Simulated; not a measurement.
Ga$_{2}$O$_{3}$:
```cif
data_Ga8O12
_chemical_formula_sum 'Ga8 O12'
_space_group_name_H-M_alt 'C2/m'
_space_group_IT_number 12
_space_group_name_Hall '-C 2y'
_cell_length_a 12.27604
_cell_length_b 3.04746
_cell_length_c 5.81038
_cell_angle_alpha 90.000
_cell_angle_beta 103.718
_cell_angle_gamma 90.000
loop_
_space_group_symop_operation_xyz
  'x, y, z'
  '-x, -y, -z'
  '-x, y, -z'
  'x, -y, z'
  'x+1/2, y+1/2, z'
  '-x+1/2, -y+1/2, -z'
  '-x+1/2, y+1/2, -z'
  'x+1/2, -y+1/2, z'
loop_
_atom_site_label
_atom_site_type_symbol
_atom_site_symmetry_multiplicity
_atom_site_Wyckoff_symbol
_atom_site_fract_x
_atom_site_fract_y
_atom_site_fract_z
_atom_site_occupancy
Ga1 Ga 4 i 0.09049 0.00000 0.29531 1
Ga2 Ga 4 i 0.34124 0.00000 0.18554 1
O1 O 4 i 0.17323 0.00000 0.06275 1
O2 O 4 i 0.16526 0.00000 0.60954 1
O3 O 4 i 0.00374 0.50000 0.24406 1
```
(The calculation used a cell of 10 atoms; values per cell refer to that cell.)

Relaxed at zero pressure with plane-wave PAW PBEsol.

Q: The volume is raised by 9 % and shape and atoms relax at that volume. What pressure results, and how do the axes share the change?

A: -12.2 GPa; a 4.0 %, b 2.3 %, c 2.4 %; the energy rises by 39 meV/atom.

Q: The gap sampled on the k-mesh is 2.23 eV before. And after?

A: 1.58 eV.

Q: Give the new structure.

A: 
Space group C2/m (No. 12); a = 12.772 Å, b = 3.118 Å, c = 5.951 Å, α = γ = 90.00°, β = 103.80°

```json
[
 {"atom": "Ga", "site": "4i", "symmetry": "m", "x": "0.0885", "y": "0.0000", "z": "0.2941"},
 {"atom": "Ga", "site": "4i", "symmetry": "m", "x": "0.3432", "y": "0.0000", "z": "0.1835"},
 {"atom": "O", "site": "4i", "symmetry": "m", "x": "0.1751", "y": "0.0000", "z": "0.0689"},
 {"atom": "O", "site": "4i", "symmetry": "m", "x": "0.1562", "y": "0.0000", "z": "0.6114"},
 {"atom": "O", "site": "4i", "symmetry": "m", "x": "0.0053", "y": "0.5000", "z": "0.2405"}
]
```

The phase is kept; no other phase was compared at this pressure.

The PBEsol relaxation kept the symmetry of its start. Scalar-relativistic: spin–orbit coupling is off unless named, which matters more the heavier the elements.

Potentials: the later of the program's two PAW sets.
